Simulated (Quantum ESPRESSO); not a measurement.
**How field gradients follow strain in MgH4(ClO)2 (C2/m)**

```yaml
crystal:
  lattice:
    - [4.02557, -4.24077, 0.00000]
    - [4.02557, 4.24077, 0.00000]
    - [-0.96167, 0.00000, 3.57600]
  atoms:
    - { symbol: Mg, position: [0.00000, 0.00000, 0.00000] }
    - { symbol: H, position: [0.59801, 0.22063, 0.85276] }
    - { symbol: H, position: [0.40199, 0.77937, 0.14724] }
    - { symbol: H, position: [0.77937, 0.40199, 0.14724] }
    - { symbol: H, position: [0.22063, 0.59801, 0.85276] }
    - { symbol: Cl, position: [0.77393, 0.77393, 0.38630] }
    - { symbol: Cl, position: [0.22607, 0.22607, 0.61370] }
    - { symbol: O, position: [0.75786, 0.24214, 0.00000] }
    - { symbol: O, position: [0.24214, 0.75786, 0.00000] }
```
The cell was made here from a computed Materials Project entry: atoms relaxed in the unchanged cell (PBE without dispersion, pw.x of a modified build of Quantum ESPRESSO, symmetry kept). The parent is MgH4(ClO)2 in C2/m; whether this form has been observed was not checked. Stability against distortions was not tested.

The last row's change in full: strained by +2 % along the unique axis and by -1 % across it, atoms relaxed (PBE, pw.x of Quantum ESPRESSO); the other rows go along the same path.

Method: field gradients by the PAW reconstruction of the field gradient on a scalar-relativistic PBE ground state (Quantum ESPRESSO, JTH datasets), 30 Ha, k-mesh 4×4×6 through Γ. Values are those of the named site's first atom. Cores are frozen. Against all-electron runs on small test molecules, this scheme's |Vzz| missed by −3 to +1 % on H, −3 to −9 % on Cl, −2 to +6 % on O. Mg had no test against all-electron runs. The structure is static (0 K, no zero-point motion).

```tsv
axial strain (%)	Vzz Mg (a.u.)	Vzz Cl (a.u.)	Vzz O (a.u.)
-2	-0.250	-0.386	-1.581
0	-0.226	-0.349	-1.589
+2	-0.201	-0.316	-1.598
```
